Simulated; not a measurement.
SnSe (rock salt)

```
CELL_PARAMETERS angstrom
      4.20738     2.42913     6.86912
     -2.10369     1.21457     3.43456
      0.00000    -2.42913     3.43456
ATOMIC_POSITIONS crystal
  Sn 0.25000 0.50000 0.50000
  Sn 0.75000 0.50000 0.50000
  Se 0.00000 0.00000 0.00000
  Se 0.50000 0.00000 0.00000
```

The atoms are displaced by Q × the pattern below (from a DFPT mode at L = (0.5, 0.0, 0.0), largest move 1; Q in Å), at fixed cell. It is one choice among 2 degenerate patterns. (q is in reciprocal vectors of the primitive cell; the cell shown is doubled to hold the pattern.)

| atom | x | y | z |
|---|---|---|---|
| Sn1 | 0.251 | 0.230 | -0.940 |
| Sn2 | -0.251 | -0.230 | 0.940 |

Atoms not listed stay in place.

All values below come from PBEsol (plane waves to 420 eV, PAW, scalar-relativistic). k mesh 5×10×10 (Γ-centred), Fermi-Dirac smearing 0.05 eV. Energies are smeared free energies. SnSe was relaxed with its symmetry unable to fall. The relaxation of SnSe began in P3_121 and ended in this group. This is one of several known forms of SnSe; the measured ambient cells at hand have space group No. 62. ΔE is measured from the undisplaced structure.

```tsv
Q (Å)	ΔE (meV/cell)
-0.180	80.5
-0.150	55.7
-0.120	35.6
-0.090	20.0
-0.060	withheld
-0.030	2.2
0.000	0.0
0.030	2.2
0.060	withheld
0.090	20.0
0.120	35.6
0.150	55.7
0.180	80.5
```

Problem. Fit an even polynomial form (powers 2, 4) to the given rows and predict ΔE at Q = -0.060.

Solution. Least squares on the 11 given rows: ΔE = (2461)·Q² + (723.2)·Q⁴, in meV/cell with Q in Å; root-mean-square residual 0.02 meV/cell. At -0.060 the fit gives 8.9 meV/cell; the calculation gives 8.9 meV/cell, the same to the digits shown. The quadratic term alone would give 8.9 meV/cell.

(A displaced cell: forces are minus the slopes of the energy, force constants its curvatures, and phonons follow from these.)
